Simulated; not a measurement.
GdBRh3 (cubic perovskite, Pm-3m), PBE in a plane-wave PAW code, all energies at zero smearing, with the estimated change up to a 700 eV cutoff added, with one set of potentials and settings (totals compare only within such a set). Cell of 5 atoms (3 Rh, 1 B, 1 Gd): -28700.571 eV.

```
element                                reference phase  E (eV/atom)
-------  ---------------------------------------------  -----------
Rh                          Fm-3m, 1 atoms in the cell   -6402.8911
B                           R-3m, 12 atoms in the cell    -155.9161
Gd       P6_3/mmc, 2 atoms in the cell, spin-polarised   -9332.2281
```

Formation energy per atom, worked out: (-28700.571 − 3×(-6402.8911) − 1×(-155.9161) − 1×(-9332.2281))/5 = -0.751 eV/atom (-72 kJ per mol of atoms), at 0 K, without zero-point energy or fitted corrections.

The workflow started from an entry of the Crystallography Open Database (COD). Its standing as an ambient phase is unchecked. The cell was relaxed with PBE under the symmetry of its start; its stability against distortions is not shown here. Magnetic state: ferromagnetic, which is not the lowest found: of 3 collinear orders compared on coarse meshes, the antiferromagnetic one with q = (1 1 1)/2 in a doubled cell came out slightly lower. Caveat: open 4f shells can settle in a state that is not the lowest. No Hubbard U is applied. The references are the lowest solids computed at this level, not always the standard phases. The Gd reference is antiferromagnetic here, whereas real hcp Gd orders ferromagnetically. Spin–orbit coupling is left out wherever it is not named.

Potentials: the later of the program's two PAW sets.
